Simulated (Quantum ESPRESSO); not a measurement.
pw.x input (Quantum ESPRESSO 7.5; PBEsol, PseudoDojo standard norm-conserving files, scalar-relativistic):

```
&CONTROL
  calculation = 'scf'
  pseudo_dir = './pseudo'
  outdir = './out'
  tprnfor = .true.
  tstress = .true.
/
&SYSTEM
  ibrav = 0
  nat = 6
  ntyp = 2
  ecutwfc = 84.0
  ecutrho = 336.0
  occupations = 'smearing'
  smearing = 'fd'
  degauss = 0.002
  nbnd = 20
/
&ELECTRONS
  conv_thr = 6e-10
/
ATOMIC_SPECIES
O 15.9990 O.upf
Si 28.0850 Si.upf
CELL_PARAMETERS angstrom
  0.000000000000   3.699365000000   3.699365000000
  3.699365000000   0.000000000000   3.699365000000
  3.699365000000   3.699365000000   0.000000000000
ATOMIC_POSITIONS crystal
O   0.625000000000   0.625000000000   0.125000000000
O   0.625000000000   0.125000000000   0.625000000000
O   0.625000000000   0.625000000000   0.625000000000
O   0.125000000000   0.625000000000   0.625000000000
Si   0.750000000000   0.750000000000   0.750000000000
Si   0.500000000000   0.500000000000   0.500000000000
K_POINTS automatic
6 6 6 0 0 0
```

End of the output:

```
     total energy              =    -149.40840656 Ry
     estimated scf accuracy    <       0.00000039 Ry
     total energy              =    -149.40840668 Ry
     estimated scf accuracy    <       0.00000024 Ry
     total energy              =    -149.40840671 Ry
     estimated scf accuracy    <          1.9E-09 Ry
[...]
     the Fermi energy is     3.3978 ev
!    total energy              =    -149.40840672 Ry
     estimated scf accuracy    <          4.7E-10 Ry
     smearing contrib. (-TS)   =       0.00000000 Ry
     internal energy E=F+TS    =    -149.40840672 Ry
     The total energy is F=E-TS. E is the sum of the following terms:
     one-electron contribution =    -116.04868483 Ry
     hartree contribution      =      72.27448271 Ry
     xc contribution           =     -39.97554833 Ry
     ewald contribution        =     -65.65865627 Ry
     convergence has been achieved in  12 iterations
     Forces acting on atoms (cartesian axes, Ry/au):
     atom    1 type  1   force =     0.00000000    0.00000000   -0.00000000
     atom    2 type  1   force =     0.00000000   -0.00000000    0.00000000
     atom    3 type  1   force =     0.00000000    0.00000000   -0.00000000
     atom    4 type  1   force =    -0.00000000   -0.00000000    0.00000000
     atom    5 type  2   force =    -0.00000000   -0.00000000   -0.00000000
     atom    6 type  2   force =     0.00000000    0.00000000    0.00000000
     Total force =     0.000000     Total SCF correction =     0.000000
     Computing stress (Cartesian axis) and pressure
          total   stress  (Ry/bohr**3)                   (kbar)     P=       12.91
   0.00008778  -0.00000000  -0.00000000           12.91       -0.00       -0.00
  -0.00000000   0.00008778   0.00000000           -0.00       12.91        0.00
  -0.00000000   0.00000000   0.00008778           -0.00        0.00       12.91
```
In a gapped system the printed Fermi energy is only some level inside the gap.

Geometry of the Materials Project entry, not relaxed at this level.
